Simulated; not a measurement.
ZnGeP$_{2}$:
```xyz
8
Lattice="-2.7234 2.7234 5.3653 2.7234 -2.7234 5.3653 2.7234 2.7234 -5.3653" Properties=species:S:1:pos:R:3 pbc="T T T"
Ge     0.0000     0.0000     5.3653
Ge     2.7234     0.0000     2.6826
Zn     0.0000     0.0000     0.0000
Zn     0.0000     2.7234     2.6826
P      1.3845     1.3617     1.3413
P      1.3617     4.0623    -1.3413
P      1.3389     1.3617     6.7066
P      1.3617    -1.3389     4.0240
```

Relaxed with r²SCAN. Special points in fractions of this cell's reciprocal vectors: Γ (0.000, 0.000, 0.000); X (0.000, 0.000, 0.500); P (0.250, 0.250, 0.250); N (0.000, 0.500, 0.000); M (0.500, 0.500, -0.500); S (0.314, 0.686, -0.314); S0 (-0.314, 0.314, 0.314); R (-0.129, 0.129, 0.500); G (0.500, 0.500, -0.129).

Question: List the band energies nearest the valence-band maximum at these points for r²SCAN (plane waves, PAW).

Answer: In eV from the valence-band maximum; about four levels below and three above (degenerate sets whole), none deeper than 8.9 eV; points with the same levels are listed once.

```
k                         below                above
-  ----------------------------  -------------------
Γ  -2.69 -2.69 -0.08 -0.08 0.00       1.63 1.85 1.89
X       -1.25 -1.25 -0.78 -0.78  1.55 1.55 3.36 3.36
P       -1.23 -1.23 -1.15 -1.15  2.16 2.16 3.22 3.22
N       -2.55 -1.94 -1.70 -1.00       2.69 2.80 3.08
M       -2.01 -2.01 -1.42 -1.42  1.49 1.49 1.72 1.72
S       -2.45 -2.18 -1.21 -0.88       1.66 2.79 2.88
R       -1.35 -1.35 -1.12 -1.12  1.93 1.93 3.79 3.79
```

Space group I-42d (chalcopyrite). Symmetry was held in the r²SCAN relaxation; of distortions, only those at the zone centre were tested. Scalar-relativistic: spin–orbit coupling is off unless named, which matters more the heavier the elements.

Potentials: the later of the program's two PAW sets.
